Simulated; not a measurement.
This run works on a generated trial structure, not on a known crystal.

Input and command of a plane-wave DFT calculation:

```yaml
crystal:
  lattice:
    - [7.14437985, 0.0, 0.0]
    - [-3.57218993, 6.18721445, 0.0]
    - [0.0, 0.0, 8.06174565]
  atoms:
    - { symbol: Dy, position: [0.0, 0.0, 0.68312548] }
    - { symbol: Dy, position: [0.0, 0.0, 0.31687452] }
    - { symbol: I, position: [0.33333333, 0.66666667, 0.0] }
    - { symbol: I, position: [0.66666667, 0.33333333, 0.0] }
    - { symbol: I, position: [0.61799833, 0.0, 0.0] }
    - { symbol: I, position: [0.0, 0.61799833, 0.0] }
    - { symbol: I, position: [0.38200167, 0.38200167, 0.0] }
    - { symbol: I, position: [0.0, 0.0, 0.0] }
basis:
  ecutwfc: 630
kpoints:
  mp_grid: { grid: [2, 2, 2] }
hamiltonian:
  xc: pbe
  pseudopotentials:
    kind: paw
    paw: { Dy: "pseudopotentials/pbe/nc/lanthanide_3plus/Dy.nc.paw" }
scf:
  occupations: { method: gaussian, width: 0.15 }
  lower_state_search: "off"
output:
  forces: true
  stress: true
  eigenvalues: true
relax:
  adjacent_minimum: "off"
  f_tol: 0.08
  max_steps: 16
  cell: { stress_tol: 0.8 }
```

```bash
dft run input.yaml --threads 1 --pin off --max-ram 2816MiB --backend cpu --events-out ev --progress --plain --runs-dir out
```

Processor: Arm Neoverse V2, 1 thread, on a host shared with other jobs.

How long does it run, and how much memory does it take?

About 5.2 min, peak memory 1.4 GiB. 

With its 4f electrons in the core of a norm-conserving potential, the lanthanide is trivalent by construction, without f bands, f moments or other valences.
